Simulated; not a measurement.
With plane-wave PAW r²SCAN, NbSi2 in the hexagonal phase (P6_422; Nb on 3c, Si on 6i) relaxes to a = 4.796 Å, c = 6.578 Å. Its formation energy from the elements is -0.54 eV/atom, with no fitted shifts.

Electronic character: metallic (no gap).

The workflow started from a Materials Project entry (that database holds measured and hypothetical structures alike); the Crystallography Open Database files this formula in space group No. 181, but the cells were not matched. Whether it is the stable phase at ambient conditions was not checked. The r²SCAN relaxation kept the symmetry of its start; its stability against distortions is not shown here. No spin polarisation was allowed. The references are the lowest solids computed at this level, not always the standard phases. Scalar-relativistic: spin–orbit coupling is off unless named, which matters more the heavier the elements.

Potentials: the later of the program's two PAW sets.
